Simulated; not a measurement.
Consider the following.

AlSi₃C₃N:
```xyz
8
Lattice="3.1068 0.0000 0.0000 -1.5534 2.6905 0.0000 0.0000 0.0000 10.0687" Properties=species:S:1:pos:R:3 pbc="T T T"
Al     0.0000     1.7937     9.9438
N      0.0000     1.7937     1.9865
Si     1.5534     0.8968     2.5461
C      1.5534     0.8968     4.3843
Si     0.0000     1.7937     5.0680
C      0.0000     1.7937     6.9160
Si     1.5534     0.8968     7.6040
C      1.5534     0.8968     9.4229
```

This is the PBEsol-relaxed structure.

Problem. All from plane-wave PAW PBEsol, unless another level is named. Give the electronic character.

Solution. metallic (no gap).

Problem. What about the density of states at the Fermi level?

Solution. 0.16 states/eV per atom (mean over ±0.08 eV).

Problem. Predict the formation energy from the elements (no fitted shifts).

Solution. -0.25 eV/atom.

Space group P3m1. The start of the workflow was typed in or built on a structure type; neither database checked (COD, Materials Project) lists it. Its standing as an ambient phase is unchecked. The PBEsol relaxation kept the symmetry of its start; its stability against distortions is not shown here. The references are the lowest solids computed at this level, not always the standard phases (solids in place of the gases).

Potentials: the earlier of the program's two PAW sets. The files were generated under PBE; for other functionals the program regenerates the frozen cores, and for LDA and PBEsol the local potential too.
